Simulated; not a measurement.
ZrO₂:
Space group Pca2₁ (No. 29); a = 5.2132 Å, b = 5.0148 Å, c = 5.0299 Å, α = β = γ = 90.00°

```csv
atom,site,symmetry,x,y,z
Zr,4a,1,0.0315,0.2678,0.2535
O,4a,1,0.3681,0.0718,0.3901
O,4a,1,0.2657,0.5395,0.0004
```

Relaxed with LDA.

Task: Give the optical modes at the zone centre with their infrared activity from DFPT, LDA (plane waves, PAW).

Result: Transverse frequencies, without the LO–TO term; a row sums one degenerate level.

```tsv
ω (cm⁻¹)	degeneracy	IR ((D/Å)²/amu)	activity	symmetry
129	1	7.63	IR	A1
174	1	0.00	IR-inactive	A2
175	1	0.01	IR-inactive	B1
190	1	3.32	IR	A1
191	1	6.07	IR	B2
192	1	0.00	IR-inactive	A2
198	1	0.00	IR-inactive	A2
241	1	32.01	IR	B2
261	1	25.01	IR	B1
306	1	0.00	IR-inactive	A2
308	1	1.44	IR	B1
309	1	0.14	IR	A1
318	1	11.17	IR	B2
340	1	52.89	IR	A1
343	1	6.18	IR	B2
349	1	23.74	IR	B1
366	1	1.20	IR	A1
380	1	3.84	IR	A1
399	1	0.00	IR-inactive	A2
401	1	58.60	IR	B1
403	1	55.48	IR	B2
458	1	36.80	IR	A1
471	1	4.27	IR	B1
473	1	0.00	IR-inactive	A2
508	1	13.24	IR	B2
545	1	0.20	IR	B2
568	1	0.00	IR-inactive	A2
578	1	2.09	IR	A1
619	1	4.43	IR	B1
640	1	0.00	IR-inactive	A2
672	1	0.00	IR-inactive	A2
682	1	0.94	IR	B1
726	1	10.48	IR	B2
```

Task: How high does the top mode go among those that the LO–TO term moves?

Result: 728 cm⁻¹ for q along x, 795 cm⁻¹ for q along y, 694 cm⁻¹ for q along z.

Space group Pca2_1. Symmetry was held in the LDA relaxation. No spin polarisation was allowed.

Potentials: the later of the program's two PAW sets.
